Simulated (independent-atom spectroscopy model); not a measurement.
**Data sheet for SnBr₄ from an independent-atom model**

Density 3.679 g/cm³ (from a DFT-relaxed cell); formula mass 438 g/mol; mass fractions Sn 27.1 %, Br 72.9 %.

**Neutron scattering length density.** Computed from tabulated neutron scattering lengths and cross sections; absorption goes as the wavelength, and magnetic scattering is left out.

Wavelength 10 Å.

| Property | Result |
| --- | --- |
| Scattering length density | 1.69 × 10⁻⁶ Å⁻² |
| Critical q | 0.00921 Å⁻¹ |
| Absorption coefficient | 0.793 cm⁻¹ |
| Incoherent coefficient | 0.00213 cm⁻¹ |
| N × coherent cross section (no crystal structure) | 0.142 cm⁻¹ |
| 1/e length, absorption and incoherent | 12.6 mm |
| X-ray scattering length density at Cu Kα (rₑNΣf₁, Henke) | 26.7 × 10⁻⁶ Å⁻² |

**Ion backscattering.** Calculated for a thin film: kinematic factor at the mean atomic weight, Rutherford cross section in the laboratory frame with L'Ecuyer screening, area = atoms × cross section. Energy loss, isotope splitting and nuclear resonances are left out, resolution is ideal, and atoms about as light as the ion give no peak.

Conditions: 1.5 MeV ⁴He ions, scattering angle 160°.

```tsv
energy (keV)	assignment	relative intensity	kinematic factor	cross section (b/sr)
1235	Br	100.0	0.8232	2.96
1316	Sn	50.9	0.8773	6.03
```
